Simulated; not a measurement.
V2O3:
```cif
data_O18V12
_chemical_formula_sum 'O18 V12'
_space_group_name_H-M_alt 'R-3c :H'
_space_group_IT_number 167
_space_group_name_Hall '-R 3 2"c'
_cell_length_a 4.85248
_cell_length_b 4.85248
_cell_length_c 14.31601
_cell_angle_alpha 90.000
_cell_angle_beta 90.000
_cell_angle_gamma 120.000
loop_
_atom_site_label
_atom_site_type_symbol
_atom_site_symmetry_multiplicity
_atom_site_Wyckoff_symbol
_atom_site_fract_x
_atom_site_fract_y
_atom_site_fract_z
_atom_site_occupancy
O1 O 18 e 0.32432 0.32432 0.75000 1
V1 V 12 c 0.00000 0.00000 0.15966 1
```
(The calculation used a cell of 10 atoms; values per cell refer to that cell.)
The run is spin-polarised.

Relaxed at zero pressure with PBE in a plane-wave PAW code.

The volume is raised by 3 % and shape and atoms relax at that volume. What pressure results, and how do the axes share the change?

-6.3 GPa; a 1.2 %, b 1.2 %, c 0.6 %; the energy rises by 6 meV/atom.

Give the new structure.


Space group R-3c, hexagonal axes (No. 167); a = b = 4.9090 Å, c = 14.4076 Å, α = β = 90.00°, γ = 120.00°

```
atom  site  symmetry       x       y       z
----  ----  --------  ------  ------  ------
O      18e        .2  0.3226  0.3226  0.2500
V      12c        3.  0.0000  0.0000  0.1594
```

The phase is kept; no other phase was compared at this pressure.

Symmetry was held in the PBE relaxation. Magnetic state: ferromagnetic, chosen from 5 collinear starts compared on coarse meshes (ties went to the first, and starts can fall back to one state), not a proven ground state. No Hubbard U is applied.

Potentials: the earlier of the program's two PAW sets.
